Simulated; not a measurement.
**YTh**

Level of theory: DFT, PBEsol, scalar-relativistic, no spin polarisation; plane waves to 420 eV with PAW datasets, 10×10×10 k-mesh, Gaussian smearing of 0.05 eV. The datasets are the program's generated set soft_2.

```cif
data_structure
_symmetry_space_group_name_H-M 'R-3m:H'
_symmetry_Int_Tables_number 166
_cell_length_a 3.5248
_cell_length_b 3.5248
_cell_length_c 16.9951
_cell_angle_alpha 90.000
_cell_angle_beta 90.000
_cell_angle_gamma 120.000
_cell_volume 182.86
loop_
_atom_site_label
_atom_site_type_symbol
_atom_site_symmetry_multiplicity
_atom_site_Wyckoff_symbol
_atom_site_fract_x
_atom_site_fract_y
_atom_site_fract_z
_atom_site_occupancy
Th1 Th 3 a 0.00000 0.00000 0.00000 1
Y1 Y 3 b 0.66667 0.33333 0.83333 1
```

The chain of runs began from a structure of the Materials Project database, expanded in volume; all values here are this work's own. Such entries can be computed or ordered models and not known phases.

At this volume the pressure is -0.20 GPa; it isn't quite the equilibrium of this level of theory.

The run used a cell of 2 atoms; the mesh refers to it.

- Volume: 30.48 Å³/atom
- Band gap: zero (metallic)
- Density of states at the Fermi level: 1.5 states/(eV·atom)
- f electrons (orthogonalised atomic orbitals): Th 0.45

The calculation's cell holds 23 valence electrons, an odd number. Without magnetic order each band takes two, so one stays part-filled and the crystal must be a metal. (Only strong correlation, outside this picture, could make a Mott insulator of it.)

No spin–orbit coupling, a notable omission for heavy elements.

The PBEsol single point behind this (2 atoms in its input) took 6.2 s of wall time on 4 threads (processor not recorded). The program was a development build.
